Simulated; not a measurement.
The relaxed structure here is a generated cell of Al: the first start was made by placing the elements on the sites of a structure type, and the end was not matched to a known phase here, so it may be hypothetical. Known forms of Al include space group No. 225.

One stationary structure of Al. The numbers are results of r2SCAN (plane waves to 500 eV, PAW, scalar-relativistic), not measurements.

```xyz
4
Lattice="4.4999 0.0000 0.0000 -2.2500 3.8970 0.0000 0.0000 0.0000 5.2198" Properties=species:S:1:pos:R:3 pbc="T T T"
Al     0.0000     0.0000     3.9149
Al     0.0000     0.0000     1.3050
Al     0.0000     2.5980     3.9149
Al     2.2500     1.2990     1.3050
```

Determine the symmetry and give the standard cell with its independent sites.

Space group P6₃/mmc (No. 194); a = 4.4999 Å, b = 4.4999 Å, c = 5.2198 Å, α = 90.00°, β = 90.00°, γ = 120.00°

| atom | site | symmetry | x | y | z |
|---|---|---|---|---|---|
| Al | 2b | -6m2 | 0.0000 | 0.0000 | 0.2500 |
| Al | 2d | -6m2 | 0.6667 | 0.3333 | 0.2500 |

Give the shortest distances between elements (the closest pairs, up to four, under 3.6 Å).

Al–Al 2.60 Å.

```yaml
volume_per_atom: 22.88 Å³
band_gap: zero (metallic)
Density of states at the Fermi level: about 0.40 states/eV/atom (0.05 eV Fermi–Dirac broadening, 12×12×9 k-mesh)
```

No spin polarisation in the result.

The run could not lower the symmetry of its start; a shaken copy of this end point relaxes with r2SCAN to Pbca (No. 61) at a tolerance of 0.01 Å, Cmce (No. 64) at 0.1 Å, 0.37 eV/atom lower.
